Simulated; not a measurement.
Input file of a DFT run on RaIn2 with the program:

```yaml
crystal:
  lattice:
    - [4.8889324445, 0.0, 0.0]
    - [-2.4444662222, 4.2762790913, 0.0]
    - [0.0, 0.0, 5.3305918548]
  atoms:
    - { symbol: Ra, position: [0.0, 0.0, 0.0] }
    - { symbol: In, position: [0.3333333333, 0.6666666667, 0.5] }
    - { symbol: In, position: [0.6666666667, 0.3333333333, 0.5] }
basis:
  ecutwfc: 600
  ecutrho_ratio: 5
kpoints:
  mp_grid: { grid: [8, 8, 6] }
hamiltonian:
  xc: pbesol
scf:
  occupations: { method: gaussian, width: 0.05 }
output:
  forces: true
  stress: true
  eigenvalues: true
```

This is a trial structure made by placing the elements on a prototype's sites, so it needn't be the stable form.

Output, machine lines left out:

```
Pseudopotentials: kind: paw
Pseudopotential: Ra, paw, valence charge 20, recommended cutoff 540 eV (normal), Ra.paw
Pseudopotential: In, paw, valence charge 13, recommended cutoff 420 eV (normal), In.paw
Crystal: 3 atoms, lattice volume = 111.444 Å³
Basis set: ecut = 600 eV, 3717 PW (Γ), exchange–correlation on 90×90×96 points (8 copies of the dense FFT grid, shifted against one another)
Bands: 28, of which v1, the nominal top of the filled ones, is band 23 counted from 1 (22 counted from 0)
Symmetry: 8 space group operations
Space group: Cmmm (ITA 65), of the structure as read, at distance tolerance 4.8e-5 Å
k-points: 84 of 384
Initial density: superposition of atomic densities (chi_scale 0.1, normalization cell, long waves kept (reshape's long-wave potential 0.00 eV rms))
Initial wavefunctions: pseudopotential atomic-orbital guess
Functional: x = pbesol(κ = 0.804, μ = 0.12346), c = pbesol(β = 0.046)
```

SCF trace (energy estimate counted from the last row):
| iteration | ΔE (eV) | density residual (eV) |
| --- | --- | --- |
| 1 | -1.438 | 3.77e0 |
| 2 | -0.400 | 1.13e0 |
| 3 | -0.059 | 1.63e-1 |
| 4 | -6.8e-04 | 7.04e-3 |
| 5 | 1.2e-05 | 7.12e-4 |
| 6 | 3.0e-05 | 3.08e-5 |
| 7 | 0.000 | 2.15e-6 |
| 8 | 0.000 | 2.41e-7 |
| 9 | 0.000 | 2.37e-8 |

```
SCF 1 converged in 9 iterations: F = -26237.282037 eV  dr2 = 2.37e-8
SCF converged after 9 iterations
Free energy (F): -26237.282037 eV
E sigma→0 (E₀):  -26237.280176 eV
Entropy (-TS):   -0.003722 eV (-1.241 meV/atom)
Fermi energy:    8.958212 eV
--- Forces (eV/Å), atoms counted from 1 ---
  atom   1  Ra     0.00000000     0.00000000     0.00000000
  atom   2  In     0.00000000     0.04427677     0.00000000
  atom   3  In     0.00000000    -0.04427677     0.00000000
--- Stress (GPa, compression-positive) ---
       -0.190036       0.000000       0.000000
        0.000000      -0.630977       0.000000
        0.000000       0.000000      -0.194939
  P = ⅓ Tr σ = -0.3387 GPa (-3.387 kbar)
--- Band table (eV; the first three rows and the last of 84) ---
  k-point 0: bands = ["-55.0826", "-55.0825", "-55.0736", "-55.0708", "-55.0701", "-21.1218", "-5.4341", "-5.3628", "-5.3352", "-5.3119", "-5.3040", "-5.1170", "-5.0933", "-5.0228", "-5.0205", "-4.9680", "-2.8798", "-2.7419", "-2.7410", "1.3118", "8.7496", "8.9460", "8.9975", "9.1897", "9.2470", "12.4449", "12.4988", "12.5522"]
  k-point 1: bands = ["-55.0826", "-55.0825", "-55.0736", "-55.0708", "-55.0701", "-21.1214", "-5.4332", "-5.3628", "-5.3351", "-5.3124", "-5.3045", "-5.1154", "-5.0918", "-5.0250", "-5.0227", "-4.9671", "-2.9369", "-2.7386", "-2.7376", "1.4952", "7.6122", "9.0602", "9.1101", "9.2781", "10.2751", "11.6536", "11.6934", "12.7364"]
  k-point 2: bands = ["-55.0826", "-55.0825", "-55.0736", "-55.0708", "-55.0701", "-21.1207", "-5.4316", "-5.3627", "-5.3351", "-5.3134", "-5.3055", "-5.1121", "-5.0885", "-5.0295", "-5.0274", "-4.9651", "-3.0435", "-2.7319", "-2.7307", "1.9003", "6.5009", "9.3511", "9.3955", "9.4930", "11.0398", "11.0746", "11.3860", "11.8367"]
  k-point 83: bands = ["-55.0826", "-55.0825", "-55.0736", "-55.0708", "-55.0701", "-21.1130", "-5.6267", "-5.4612", "-5.3974", "-5.3526", "-5.2471", "-5.1172", "-4.9971", "-4.9829", "-4.9555", "-4.7764", "-2.9681", "-2.9321", "-2.8362", "3.0044", "4.6070", "7.5883", "8.2233", "9.0116", "11.7856", "12.2842", "13.1375", "13.3248"]
```

In short (PBEsol): pressure -0.3 GPa, gap on the mesh zero (metallic), largest force component 0.044 eV/Å.

Spin–orbit coupling, which matters for such heavy elements, is left out.

Of two timed runs behind this (PBEsol single point; inputs of 3 atoms), the shorter took 6.5 s of wall time and the longer 9.7 s, on 4 threads (processor not recorded). The program was a development build.
